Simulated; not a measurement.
Sb₂Se₃: ¹²¹Sb NMR of the central transition

Cell: a Materials Project structure (computed, not necessarily an observed phase), atoms as given.

Space group Pnma (No. 62); a = 13.0502, b = 3.9642, c = 14.3109 Å.

| site | Wyckoff | site symmetry | x | y | z |
| --- | --- | --- | --- | --- | --- |
| Sb1 | 4c | .m. | 0.8936 | 0.2500 | 0.7371 |
| Sb5 | 4c | .m. | 0.6543 | 0.2500 | 0.6148 |
| Se9 | 4c | .m. | 0.2144 | 0.2500 | 0.4322 |
| Se10 | 4c | .m. | 0.2053 | 0.2500 | 0.7079 |
| Se15 | 4c | .m. | 0.0402 | 0.2500 | 0.1472 |

One atom of each set is listed.

All values are calculated (DFT, r2SCAN, plane waves and PAW, scalar-relativistic, 500 eV cutoff, Γ-centred 3×7×2 k-points, Fermi–Dirac smearing 0.02 eV), not measured.

¹²¹Sb has I = 5/2 and Q = -543.0 mb (Pyykkö 2018); at 18.8 T its Larmor frequency is ν₀ = 192.8 MHz (from the bare nuclear moment; shielding lowers the observed one by a per cent or two). Only the quadrupole interaction is simulated: positions count from each site's isotropic chemical shift, and shift anisotropy, dipolar and J coupling are left out.

The Sb sites: Sb1 (4 atoms; 3 Se at 2.58–2.72 Å; also 2 Se at 3.43 Å); Sb5 (4 atoms; 3 Se at 2.62–2.71 Å; also 2 Se at 3.25 Å).

Fitted components of the simulated spectrum:

```tsv
component	|C_Q| (MHz)	η
A	240	0.14
B	281	0.06
```

Task: Which site most likely gives which component?

Result: By the calculation, A is Sb5, B is Sb1. Like point charges on the first shell alone (each adding as 1/d³) would give the same order.

With ν_Q/ν₀ up to 0.22, terms beyond second order are no longer negligible.

The largest force is 0.4 eV/Å, so the atoms aren't at the calculated equilibrium and relaxing them would move these values. Without spin–orbit coupling (the program notes it for Sb) the gradients can shift by some per cent, and by up to a factor of two, as the program warns. With these PAW files V_zz is typically within 2 to 3 % of all-electron values, but misses above 10 % occur on Sb.

Run time: the run behind this (20 atoms in its input) needed 4.1 min of wall time on 2 threads of Arm Neoverse V2. The command was `dft run input.yaml --threads 2 --pin off --max-ram 5120MiB --backend cpu --events-out ev --progress --plain --runs-dir out`. The host was shared with other jobs. The program was a development build.
